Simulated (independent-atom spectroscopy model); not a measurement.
**X-ray reflectivity of Sc / Si**

Model calculation of the specular X-ray reflectivity by Parratt recursion with Névot-Croce roughness and Henke factors; no beam divergence or background; θ is the grazing angle of incidence, not 2θ. Photon energy 8047.8 eV; layers from the top.

```
layer  density (g/cm³)  thickness (nm)  roughness of its top (nm)
   Sc             2.61            15.3                       0.19
   Si             2.33       substrate                       0.52
```

```tsv
θ (°)	log₁₀ R
0.1	-0.03
0.15	-0.06
0.2	-0.11
0.25	-0.76
0.3	-1.27
0.35	-1.74
0.4	-2.08
0.45	-2.27
0.5	-2.42
0.55	-2.61
0.6	-2.84
0.65	-3.03
0.7	-3.14
0.75	-3.21
0.8	-3.31
0.85	-3.46
0.9	-3.62
0.95	-3.72
1	-3.77
1.05	-3.82
1.1	-3.91
1.15	-4.04
1.2	-4.15
1.25	-4.22
1.3	-4.25
1.35	-4.29
1.4	-4.38
1.45	-4.49
1.5	-4.57
1.55	-4.61
1.6	-4.63
1.65	-4.68
1.7	-4.76
1.75	-4.85
1.8	-4.91
1.85	-4.94
1.9	-4.97
1.95	-5.02
2	-5.09
2.05	-5.16
2.1	-5.21
2.15	-5.23
2.2	-5.27
2.25	-5.32
2.3	-5.38
2.35	-5.44
2.4	-5.47
2.45	-5.50
2.5	-5.54
2.55	-5.59
2.6	-5.64
2.65	-5.69
2.7	-5.72
2.75	-5.75
2.8	-5.79
2.85	-5.84
2.9	-5.89
2.95	-5.92
3	-5.96
3.05	-5.99
```

The reflectivity stays below one half from 0.25° on. Away from its ends the grid shows no minima deeper than 0.02 in log₁₀ R, and log₁₀ R is -6.0 at 3.05°.
